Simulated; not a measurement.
## SrCrF$_{6}$: relaxation

input.yaml:

```yaml
crystal:
  lattice:
    - [3.714033, 2.162875, 2.456689]
    - [-3.631104, 2.164802, 2.327253]
    - [0.043134, -4.188337, 2.26807]
  atoms:
    - { symbol: Sr, position: [0.497893, 0.499981, 0.492696] }
    - { symbol: F, position: [0.257029, 0.895282, 0.255337] }
    - { symbol: F, position: [0.259564, 0.256194, 0.898634] }
    - { symbol: F, position: [0.894677, 0.262712, 0.259095] }
    - { symbol: F, position: [0.736287, 0.098879, 0.741283] }
    - { symbol: F, position: [0.115585, 0.736258, 0.735538] }
    - { symbol: F, position: [0.74224, 0.748239, 0.112679] }
    - { symbol: Cr, position: [0.998659, 0.991671, 0.99475] }
kpoints:
  mp_grid: { grid: [4, 4, 4], shift: [0.0, 0.5, 0.0] }
magnetization:
  spin_polarized: true
scf:
  occupations: { method: fermi_dirac, width: 0.121 }
  lower_state_search: "off"
hamiltonian:
  pseudopotentials: { kind: paw }
  xc: pbe
  hubbard:
    projectors: all-electron-ortho-atomic
    sites: [{ species: Cr, l: d, u_eff: 5.35 }]
basis:
  ecutwfc: 420
  fft_grid_basis: typed
relax:
  max_steps: 80
  cell: { p_target: 0.0 }
output:
  forces: true
  stress: true
  eigenvalues: true
  populations: true
  elf: true
  write_potential: true
  volumetric_format: npy
  dos:
    e_range: [-12, 8]
    de: 0.05
    projected: { site_lists: { Cr: [Cr], F: [F], Sr: [Sr] } }
  write_density: true
  bader: false
checkpoint:
  read: saved_state
```

Run with:

```bash
dft run input.yaml --threads 2 --pin off --max-ram 4096MiB --backend cpu --events-out ev --progress --plain --runs-dir out
```

Origin of the cell: a cell with some sites substituted, so it need not be a known compound.

The saved state is a converged single point of the same cell, with its larger moments on Cr8 up.

Steps («new basis» is an SCF on plane waves selected anew at the same cell):

```
step  ΔF (meV/atom)  max force component (eV/Å)  P (GPa)  volume (Å³)  SCF iterations   step was
   1            0.0                       1.264     1.45       109.60              12   accepted
   2          -59.4                       0.393     2.59       102.87              21   accepted
   3          -65.1                       0.263    -0.29       107.65              13   accepted
   4          -65.8                       0.209    -0.44       107.81              17   accepted
   5          -67.6                       0.077    -0.14       107.04              14   accepted
   6          -67.8                       0.064    -0.25       107.02               8   accepted
   7          -68.2                       0.053     0.01       106.50              12   accepted
   8          -68.2                       0.057     0.01       106.51              12   accepted
   9          -68.2                       0.011    -0.01       106.55              12   accepted
  10          -68.3                       0.008     0.00       106.51              20   accepted
  11          -68.3                       0.013     0.03       106.48              21   accepted
  12          -68.3                       0.006     0.00       106.50              13   accepted
  13          -67.5                       0.006    -0.13       106.50              18  new basis
  14          -67.8                       0.014     0.06       106.22              19   accepted
  15          -67.7                       0.036    -0.05       106.39              21   rejected
  16          -67.8                       0.006    -0.02       106.31              23   accepted
  17          -67.7                       0.006    -0.03       106.31              12  new basis
  18          -67.8                       0.031    -0.01       106.28              15   accepted
  19          -67.8                       0.026     0.01       106.21              11   accepted
  20          -67.8                       0.035     0.01       106.24              12   accepted
  21          -67.8                       0.002     0.00       106.26               8   accepted
  22          -67.8                       0.001    -0.01       106.26              12  new basis
```

Step 1, with forces in eV/Å:

```xyz
8
Lattice="3.714 2.163 2.457 -3.631 2.165 2.327 0.043 -4.188 2.268" Properties=species:S:1:pos:R:3:forces:R:3 pbc="T T T" step=1
Sr    0.055    0.096    3.504    0.028    0.001   -0.153
F    -2.285    1.425    3.294    0.127   -0.156    1.003
F     0.073   -2.648    3.272   -0.048   -0.125    0.696
F     2.380    1.419    3.397   -0.165   -0.175    1.088
F     2.408   -1.298    3.720    0.203    0.097   -0.957
F    -2.212   -1.237    3.666    0.409    0.250   -1.264
F     0.045    2.753    3.820    0.120   -0.026   -1.118
Cr    0.151    0.140    7.017   -0.675    0.135    0.704
```

Step 2, with forces in eV/Å:

```xyz
8
Lattice="3.592 2.073 2.363 -3.570 2.101 2.303 0.035 -4.117 2.282" Properties=species:S:1:pos:R:3:forces:R:3 pbc="T T T" step=2
Sr    0.034    0.048    3.355   -0.011   -0.048    0.300
F    -2.294    1.368    3.407   -0.069   -0.032    0.198
F     0.042   -2.643    3.420   -0.026   -0.126    0.017
F     2.290    1.336    3.421    0.026   -0.036    0.301
F     2.360   -1.323    3.528    0.276   -0.020    0.020
F    -2.203   -1.252    3.577    0.038    0.005   -0.333
F     0.004    2.689    3.566    0.121    0.184   -0.109
Cr    0.073    0.058    6.946   -0.356    0.074   -0.393
```

Step 3, with forces in eV/Å:

```xyz
8
Lattice="3.631 2.089 2.394 -3.634 2.143 2.350 0.046 -4.176 2.321" Properties=species:S:1:pos:R:3:forces:R:3 pbc="T T T" step=3
Sr    0.024    0.046    3.489   -0.006   -0.020    0.010
F    -2.394    1.411    3.489    0.131   -0.064   -0.041
F     0.040   -2.732    3.485    0.008    0.109   -0.093
F     2.347    1.355    3.492   -0.158   -0.083   -0.019
F     2.436   -1.353    3.558    0.017   -0.007    0.059
F    -2.273   -1.282    3.603    0.170    0.068   -0.142
F     0.002    2.773    3.588    0.034   -0.046   -0.038
Cr    0.051    0.057    7.048   -0.195    0.043    0.263
```

Step 4, with forces in eV/Å:

```xyz
8
Lattice="3.634 2.101 2.373 -3.656 2.199 2.319 0.074 -4.220 2.276" Properties=species:S:1:pos:R:3:forces:R:3 pbc="T T T" step=4
Sr    0.027    0.049    3.468   -0.006   -0.007    0.013
F    -2.439    1.447    3.454    0.114   -0.071    0.080
F     0.056   -2.779    3.434   -0.005    0.040   -0.011
F     2.288    1.340    3.428    0.157    0.093   -0.132
F     2.500   -1.368    3.495   -0.097    0.080   -0.048
F    -2.214   -1.252    3.550   -0.209   -0.109    0.093
F     0.003    2.864    3.520    0.017   -0.046    0.008
Cr    0.056    0.082    6.961    0.029    0.020   -0.002
```

Step 5, with forces in eV/Å:

```xyz
8
Lattice="3.604 2.077 2.353 -3.655 2.194 2.327 0.076 -4.214 2.290" Properties=species:S:1:pos:R:3:forces:R:3 pbc="T T T" step=5
Sr    0.013    0.036    3.467    0.001   -0.004    0.008
F    -2.419    1.446    3.459   -0.003   -0.014   -0.013
F     0.063   -2.764    3.441   -0.015   -0.005   -0.037
F     2.284    1.328    3.421    0.008    0.008   -0.009
F     2.454   -1.388    3.497    0.015    0.017    0.012
F    -2.239   -1.263    3.555   -0.018   -0.011   -0.044
F    -0.029    2.822    3.520    0.025    0.007    0.006
Cr    0.031    0.059    6.961   -0.013    0.002    0.077
```

Step 6, with forces in eV/Å:

```xyz
8
Lattice="3.614 2.071 2.334 -3.669 2.167 2.332 0.056 -4.205 2.304" Properties=species:S:1:pos:R:3:forces:R:3 pbc="T T T" step=6
Sr    0.004    0.024    3.469   -0.003   -0.005    0.009
F    -2.425    1.430    3.461    0.003   -0.008   -0.007
F     0.044   -2.744    3.441   -0.005   -0.019   -0.040
F     2.305    1.329    3.421   -0.005   -0.002    0.001
F     2.437   -1.395    3.495    0.012    0.010    0.013
F    -2.285   -1.287    3.555   -0.004   -0.002   -0.051
F    -0.033    2.779    3.521    0.017    0.021    0.013
Cr    0.007    0.035    6.962   -0.016    0.005    0.064
```

Step 7, with forces in eV/Å:

```xyz
8
Lattice="3.608 2.058 2.316 -3.676 2.158 2.333 0.052 -4.198 2.308" Properties=species:S:1:pos:R:3:forces:R:3 pbc="T T T" step=7
Sr   -0.005    0.013    3.474    0.004    0.001   -0.012
F    -2.426    1.427    3.457   -0.003    0.005   -0.007
F     0.040   -2.728    3.430    0.000   -0.017   -0.019
F     2.306    1.321    3.417   -0.010   -0.002    0.000
F     2.422   -1.404    3.487   -0.001    0.001    0.002
F    -2.308   -1.296    3.534    0.015    0.008   -0.027
F    -0.045    2.752    3.516    0.000    0.013    0.010
Cr   -0.010    0.022    6.950   -0.004   -0.008    0.053
```

Step 8, with forces in eV/Å:

```xyz
8
Lattice="3.603 2.054 2.313 -3.678 2.161 2.335 0.055 -4.200 2.311" Properties=species:S:1:pos:R:3:forces:R:3 pbc="T T T" step=8
Sr   -0.005    0.010    3.469   -0.002    0.000    0.021
F    -2.427    1.431    3.459    0.000    0.001    0.005
F     0.042   -2.729    3.429   -0.001   -0.007    0.001
F     2.301    1.318    3.419   -0.013   -0.005    0.010
F     2.418   -1.410    3.491   -0.004    0.001    0.002
F    -2.311   -1.298    3.530    0.012    0.008    0.001
F    -0.051    2.751    3.519   -0.003    0.009    0.015
Cr   -0.015    0.018    6.955    0.012   -0.006   -0.057
```

Step 13, with forces in eV/Å:

```xyz
8
Lattice="3.595 2.054 2.311 -3.670 2.161 2.332 0.055 -4.212 2.319" Properties=species:S:1:pos:R:3:forces:R:3 pbc="T T T" step=13
Sr   -0.004    0.005    3.475   -0.001   -0.001    0.000
F    -2.420    1.429    3.458    0.001   -0.001    0.000
F     0.039   -2.746    3.435    0.002   -0.003   -0.005
F     2.290    1.314    3.414    0.005    0.001    0.000
F     2.411   -1.419    3.492    0.001   -0.001    0.000
F    -2.299   -1.305    3.536   -0.003   -0.002    0.000
F    -0.049    2.754    3.516    0.001    0.005    0.002
Cr   -0.014    0.006    6.956   -0.006    0.001    0.003
```

Step 18, with forces in eV/Å:

```xyz
8
Lattice="3.578 2.037 2.276 -3.682 2.151 2.335 0.047 -4.225 2.341" Properties=species:S:1:pos:R:3:forces:R:3 pbc="T T T" step=18
Sr   -0.021   -0.016    3.468   -0.002   -0.001    0.011
F    -2.431    1.419    3.460    0.004    0.002    0.002
F     0.028   -2.756    3.443    0.001    0.004    0.004
F     2.279    1.298    3.399   -0.008   -0.002    0.006
F     2.386   -1.451    3.482    0.001   -0.004    0.004
F    -2.324   -1.330    3.543    0.002    0.000    0.001
F    -0.073    2.724    3.499   -0.002   -0.002    0.003
Cr   -0.051   -0.035    6.947    0.005    0.004   -0.031
```

Step 19, with forces in eV/Å:

```xyz
8
Lattice="3.581 2.031 2.278 -3.684 2.147 2.334 0.049 -4.219 2.343" Properties=species:S:1:pos:R:3:forces:R:3 pbc="T T T" step=19
Sr   -0.021   -0.018    3.470   -0.002   -0.001    0.010
F    -2.434    1.418    3.461    0.001    0.005    0.002
F     0.027   -2.746    3.442    0.002   -0.004    0.000
F     2.282    1.293    3.400   -0.005   -0.001    0.007
F     2.391   -1.454    3.484    0.003   -0.007    0.003
F    -2.325   -1.329    3.545    0.000   -0.001   -0.001
F    -0.070    2.711    3.502   -0.003    0.006    0.005
Cr   -0.048   -0.038    6.950    0.004    0.003   -0.026
```

Step 20, with forces in eV/Å:

```xyz
8
Lattice="3.580 2.031 2.275 -3.685 2.148 2.334 0.048 -4.222 2.344" Properties=species:S:1:pos:R:3:forces:R:3 pbc="T T T" step=20
Sr   -0.023   -0.019    3.474    0.001    0.000   -0.013
F    -2.434    1.420    3.460   -0.003    0.002   -0.002
F     0.027   -2.750    3.441    0.000   -0.002   -0.002
F     2.281    1.295    3.399    0.000    0.000   -0.002
F     2.389   -1.458    3.481   -0.004    0.002   -0.005
F    -2.327   -1.332    3.543    0.005    0.003   -0.006
F    -0.072    2.713    3.500    0.000   -0.004   -0.004
Cr   -0.051   -0.040    6.947    0.000   -0.001    0.035
```

Step 22, with forces in eV/Å:

```xyz
8
Lattice="3.582 2.032 2.277 -3.685 2.149 2.333 0.049 -4.221 2.342" Properties=species:S:1:pos:R:3:forces:R:3 pbc="T T T" step=22
Sr   -0.021   -0.017    3.471    0.000    0.000    0.000
F    -2.434    1.421    3.460    0.000    0.000    0.001
F     0.028   -2.749    3.440    0.000   -0.001    0.000
F     2.282    1.295    3.400    0.001    0.000    0.000
F     2.391   -1.456    3.482   -0.001    0.000   -0.001
F    -2.325   -1.330    3.542    0.000    0.000    0.000
F    -0.070    2.714    3.502    0.000    0.001    0.001
Cr   -0.048   -0.037    6.948    0.000    0.000    0.000
```

```yaml
Free_energy_lowered_by: 67.8 meV/atom
Volume_change: -3.05 %
Final_pressure: -0.01 GPa
Relaxation_steps_listed: 22
Site_moments_at_the_end_small_spheres_which_read_low: Cr8 +1.7 μB
Total_moment: 2.00 μB
```

Caveats: the magnetic state was chosen at the start cell and may not be the lowest after relaxing.

The run took 15 min on 2 threads of Arm Neoverse V1 (shared host), peak memory 0.58 GiB, from a saved density.
